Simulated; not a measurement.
Question: Volume from PBE minus that from PBE+D3(BJ) (% of the latter), each on its own relaxed cell (plane waves, PAW; no spin–orbit coupling, no Hubbard U), over 26 phases of the class «sulfides, selenides and tellurides»: what sign and size do you expect?

Answer: Mean 17.3 %, median 18.4 %, mean absolute 17.3 %; eight in ten lie between 4.7 and 25.9 %, and 100 % are above zero.

Some cases that may be named, with their rank among the 26 from the lowest: PbS, rock salt 3.9 % (rank 2); PbSe, rock salt 4.2 % (rank 3); TiSe2, CdI2 type 18.2 % (rank 13); SnSe2, CdI2 type 18.7 % (rank 14); MoS2, R3m (Mo on 3a, S on 3a, S on 3a) 26.6 % (rank 24); SiSe2, Ibam (Se on 8j, Si on 4a) 36.3 % (rank 25).

The phases are those computed here (of each formula those with measured values and the lowest at some level), not a balanced benchmark, and neither functional is the truth. Pairs that end in unlike spin orders or unlike minima (c/a over 6 % apart, 30 % for weakly bound crystals), magnets with 4f shells, solids of gases and phases set aside for tests are left out.

The four named cases above 18 % are weakly bound layers or chains, which PBE without a dispersion correction leaves too far apart; the two rock salts differ far less.

Relaxed far from the usual cell of the phase: SnSe2, CdI2 type with PBE; SiSe2, Ibam (Se on 8j, Si on 4a) with PBE. Weakly bound layers, chains or molecules computed without a dispersion correction, so cells and soft constants are ill determined: TiSe2, CdI2 type with PBE; SnSe2, CdI2 type with PBE; MoS2, R3m (Mo on 3a, S on 3a, S on 3a) with PBE; SiSe2, Ibam (Se on 8j, Si on 4a) with PBE. All cells were relaxed under the symmetry of their starts (and spin orders); stability against distortions was not tested throughout. Named crystals with no word on spin ran without spin polarisation. Spin–orbit coupling is left out wherever it is not named.

Potentials: the later of the program's two PAW sets.

The program is a plane-wave DFT code.
